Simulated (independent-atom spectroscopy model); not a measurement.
# CeFe₂: X-ray fluorescence

Material: CeFe₂, density 8.528 g/cm³ (from a cell in the Crystallography Open Database). Calculated with the Sherman equation for a thick sample under monochromatic light: primary fluorescence only, ideal detector. Only a fixed set of main lines is modelled (Kα, Kβ; from Sc Lℓ, Lη, Lα, Lβ1-4,6,15, Lγ1-3; from Gd Mα and Mβ, which are rough), and Siegbahn partners within 80 eV are merged at their weighted mean. Lines under 1 keV or 0.3 % are left out.

Conditions: 59.54 keV photons, incidence 90°, take-off 30° from the surface.

```tsv
energy (keV)	assignment	relative intensity	depth (μm)
4.838	Ce Lα1,2	0.52	2.5
5.263	Ce Lβ1	0.34	3.1
34.279	Ce Kα2	53.3	60
34.720	Ce Kα1	100.0	61
39.170	Ce Kβ3	12.6	76
39.258	Ce Kβ1	24.5	76
40.230	Ce Kβ2	8.4	79
```

The depth is the 1/e sampling depth of each line in this geometry.

No peak is listed for Fe: its lines are not excited, lie outside the range or fall under the cut.
